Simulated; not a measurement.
CaGaN in space group P4/nmm (No. 129; Ca on 2c, Ga on 2c, N on 2c) at seven volumes, plane-wave PAW PBE, shape and atoms relaxed at each. One row is withheld.

```
V (Å³/atom)  P (GPa)
-----------  -------
14.787             ?
15.274          5.30
15.762          2.41
16.249          0.00
16.737         -2.02
17.224         -3.69
17.712         -5.07
```

**Question.** Fit the shown pressures and predict the withheld one.

**Answer.** P = (3/2)B₀(x^(7/2) − x^(5/2))[1 + (3/4)(B′ − 4)(x − 1)] with x = (V₀/V)^(2/3). Least squares on the six rows gives V₀ = 16.248 Å³/atom, B₀ = 73.3 GPa, B′ = 5.10. At V = 14.787, x = 1.0648 and P = 8.79 GPa. The run itself gave 8.73 GPa.

The workflow started from a Materials Project entry (that database holds measured and hypothetical structures alike); the Crystallography Open Database files this formula in space group No. 129, but the cells were not matched. Whether it is the stable phase at ambient conditions was not checked. Symmetry was held in the PBE relaxation; of distortions, only those at the zone centre were tested.

Potentials: the later of the program's two PAW sets.
